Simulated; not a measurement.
# How far is this TaSi2 from the hull?

Level of theory: DFT PBE, scalar-relativistic, plane waves, PAW. All cells share a 420 eV cutoff and Γ-centred k meshes spaced at most about 0.3 Å⁻¹ (about 0.25 or finer for metals, 2π included). No spin polarisation.

The zero of energy is the elements' standard structures at the same level; no fitted shifts are applied.

Temperature and zero-point effects are left out. Spin–orbit coupling, which can matter for Ta, is left out.

The competitors are the elements and 4 reference phases of this chemical system (from databases or known types: Ta2Si, Ta3Si, Ta5Si3, TaSi2), relaxed at the same level; other known phases may be missing.

The candidate was reached from: random cell.

```cif
data_structure
_symmetry_space_group_name_H-M 'P4/mmm'
_symmetry_Int_Tables_number 123
_cell_length_a 3.3377
_cell_length_b 3.3377
_cell_length_c 4.9341
_cell_angle_alpha 90.000
_cell_angle_beta 90.000
_cell_angle_gamma 90.000
_cell_volume 54.97
loop_
_atom_site_label
_atom_site_type_symbol
_atom_site_symmetry_multiplicity
_atom_site_Wyckoff_symbol
_atom_site_fract_x
_atom_site_fract_y
_atom_site_fract_z
_atom_site_occupancy
Ta1 Ta 1 a 0.00000 0.00000 0.00000 1
Si1 Si 1 b 0.00000 0.00000 0.50000 1
Si2 Si 1 d 0.50000 0.50000 0.50000 1
```

Task: Where does it stand against these competitors?

Result: Not the lowest form: another structure of the same formula lies lower. Its formation energy is 0.915 eV/atom. The lowest competing phase at this composition is this:

```
phase       space group  source  share of atoms  ΔE_f (eV/atom)
TaSi2  P6_422 (No. 181)     COD          1.0000          -0.479
```

The candidate lies 1.39 eV/atom above this phase. The candidate matches no cell in the subsets of the Crystallography Open Database and the Materials Project at hand. The margin is far too high for a likely synthesis. It holds Si–Si nets (shortest 2.36 Å).
